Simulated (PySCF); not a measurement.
# Cl2Zn (SMILES [Cl][Zn][Cl]): properties at several levels of theory

**Molecular properties.** Dipole moment: 0.00 D (PBE/def2-TZVPD, PySCF) [1]. Dipole moment: 0.00 D (PBE0/def2-TZVPD, PySCF) [1]. Dipole moment: 0.00 D (ωB97X/def2-TZVPD, PySCF) [2]. Highest occupied level: -7.82 eV (PBE/def2-TZVPD, PySCF) [1]. Highest occupied level: -9.19 eV (PBE0/def2-TZVPD, PySCF) [1]. Highest occupied level: -11.64 eV (ωB97X/def2-TZVPD, PySCF) [2]. Mean static polarisability: 53.9 bohr³ (PBE/def2-TZVPD, PySCF) [1]. Mean static polarisability: 50.7 bohr³ (PBE0/def2-TZVPD, PySCF) [1]. Mean static polarisability: 50.3 bohr³ (ωB97X/def2-TZVPD, PySCF) [2]. Orbital gap: 5.12 eV (PBE/def2-TZVPD, PySCF) [1]. Orbital gap: 7.43 eV (PBE0/def2-TZVPD, PySCF) [1]. Orbital gap: 11.78 eV (ωB97X/def2-TZVPD, PySCF) [2].

[1] gas phase, geometry PBE-D3(BJ)/def2-TZVP. [2] gas phase, geometry B3LYP-D3(BJ)/def2-TZVP.

Read each number with its level of theory.
